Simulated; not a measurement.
YN in space group P-6m2 (No. 187; Y on 1a, N on 1f) under volume change, r²SCAN in a plane-wave PAW code, shape and atoms relaxed at each volume.

```tsv
V (Å³/atom)	E − E(relaxed) (meV/atom)	P (GPa)	gap on the k-mesh (eV)
13.835	27.6	10.55	0.10
14.277	6.6	4.88	0.16
14.718	0.0	0.00	0.22
15.160	5.9	-4.20	0.26
15.602	22.6	-7.82	0.30
16.043	48.5	-10.93	0.34
```

### Question
What does a third-order Birch–Murnaghan fit give for V₀, B₀ and B′?

### Answer
V₀ = 14.72 Å³/atom, B₀ = 151 GPa, B′ = 4.0.

A made-up cell: these elements were put on the sites of a structure type; the Crystallography Open Database copy checked does not list it. COD files the formula under space group No. 225, so this cell is another polymorph or a model. Whether it is the stable phase at ambient conditions was not checked. The cell was relaxed with r²SCAN under the symmetry of its start; its stability against distortions is not shown here. No spin polarisation was allowed. Spin–orbit coupling is left out wherever it is not named.

Potentials: the later of the program's two PAW sets.
